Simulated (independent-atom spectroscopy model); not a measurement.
Simulated ion backscattering from a thin film (Rutherford cross sections with L'Ecuyer screening, mean atomic weights, no energy loss or resonances); ideal resolution, and atoms about as light as the ion give no peak. Conditions: 2 MeV ⁴He ions, scattering angle 165°.

Q: Which composition gives this spectrum?

```
energy (keV)  relative intensity
        1621               100.0
        1783                95.8
```

In this model the signal per atom, relative to the largest, is 0.348 for the peak at 1621, 1.00 for the peak at 1783.

A. Ba₂As
B. Ba₅As₃
C. BaAs₃
D. BaAs₂

A: C. Assignments: 1621 As, 1783 Ba. Intensity over signal per atom gives As 100.0/0.348 ≈ 290, Ba 95.8/1.00 ≈ 96, in the ratio 3 : 1.
